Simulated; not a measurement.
Problem. Each is relaxed and computed with plane-wave PAW r²SCAN. Which is the only metal?
(A) SiGeC2, P-4m2 (Si on 1a, C on 2g, Ge on 1c)
(B) SiGe, CsCl type
(C) SiGe3, P-4m2 (Si on 1a, Ge on 2g, Ge on 1c)
(D) Si3Ge, P-4m2 (Si on 2g, Si on 1a, Ge on 1c)

Solution. B, SiGe, CsCl type. SiGe: metal; SiGe3: gap 0.56 eV (indirect); SiGeC2: gap 1.80 eV (indirect); Si3Ge: gap 0.56 eV (indirect). Constructed cells (a structure type filled with these elements, in neither database checked): SiGe, CsCl type. Typed or built starts, not in the databases checked: SiGe3, P-4m2 (Si on 1a, Ge on 2g, Ge on 1c); SiGeC2, P-4m2 (Si on 1a, C on 2g, Ge on 1c); Si3Ge, P-4m2 (Si on 2g, Si on 1a, Ge on 1c). Unstable at this level: SiGe, CsCl type. All cells were relaxed under the symmetry of their starts (and spin orders); stability against distortions was not tested throughout. Scalar-relativistic: spin–orbit coupling is off unless named, which matters more the heavier the elements.

Potentials: the earlier of the program's two PAW sets. The files were generated under PBE; for other functionals the program regenerates the frozen cores, and for LDA and PBEsol the local potential too.
